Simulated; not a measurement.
An elastic tensor (GPa, Voigt order, standard axes) from the unnamed program at the PBEsol level (PAW):

```tsv
	1	2	3	4	5	6
1	52.2	3.1	-8.1	0.0	0.0	0.0
2	3.1	52.2	-8.1	0.0	0.0	0.0
3	-8.1	-8.1	43.8	0.0	0.0	0.0
4	0.0	0.0	0.0	70.3	0.0	0.0
5	0.0	0.0	0.0	0.0	70.3	0.0
6	0.0	0.0	0.0	0.0	0.0	26.0
```

### Question
Which of these materials gives this?
A. SiO2, P4_32_12 (Si on 4a, O on 8b)
B. Sr2ZrTiO6, P4/mmm (Pearson symbol tP10)
C. LiTaO3, P4mm (Ta on 1b, Li on 1a, O on 1b, O on 2c)
D. BaGaHO2, P4/mmm (Ba on 1d, Ga on 1a, O on 2f, H on 1b)

### Answer
A, SiO2, P4_32_12 (Si on 4a, O on 8b)

The first step of the workflow began from a Materials Project structure, measured or hypothetical; the Crystallography Open Database files this formula in space group No. 96, but the cells were not matched. It is not the phase usual at ambient conditions (space group No. 92, 152, 154). The PBEsol relaxation kept the symmetry of its start; whether a distortion lowers the energy is not shown.

Potentials: the earlier of the program's two PAW sets. The files were generated under PBE; for other functionals the program regenerates the frozen cores, and for LDA and PBEsol the local potential too.
